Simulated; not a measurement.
Consider the following.

MoAs$_{2}$:
```cif
data_As4Mo2
_chemical_formula_sum 'Mo2 As4'
_space_group_name_H-M_alt 'P 1'
_space_group_IT_number 1
_cell_length_a 4.86598
_cell_length_b 4.86598
_cell_length_c 7.76199
_cell_angle_alpha 62.746
_cell_angle_beta 117.254
_cell_angle_gamma 140.021
loop_
_space_group_symop_operation_xyz
  'x, y, z'
loop_
_atom_site_label
_atom_site_type_symbol
_atom_site_fract_x
_atom_site_fract_y
_atom_site_fract_z
_atom_site_occupancy
Mo1 Mo 0.34685 0.65315 0.29881 1
Mo2 Mo 0.65315 0.34685 0.70119 1
As1 As 0.64647 0.35353 0.03256 1
As2 As 0.35353 0.64647 0.96744 1
As3 As 0.90253 0.09747 0.60623 1
As4 As 0.09747 0.90253 0.39377 1
```

This is the PBE-relaxed structure.

**Question.** All from the unnamed program at the PBE level (PAW), unless another level is named. Predict the electronic character.

**Answer.** metallic (no gap).

**Question.** Give the density of states at the Fermi level.

**Answer.** 0.36 states/eV per atom (mean over ±0.08 eV).

**Question.** What about the formation energy from the elements (no fitted shifts)?

**Answer.** -0.25 eV/atom.

Space group C2/m. The first step of the workflow began from a Materials Project structure, measured or hypothetical; the Crystallography Open Database copy checked does not list it. COD files the formula under space group No. 5, so this cell is another polymorph or a model. Its standing as an ambient phase is unchecked. The cell was relaxed with PBE under the symmetry of its start; its stability against distortions is not shown here. No spin polarisation was allowed. The references are the lowest solids computed at this level, not always the standard phases. Spin–orbit coupling is left out wherever it is not named.

Potentials: the later of the program's two PAW sets.
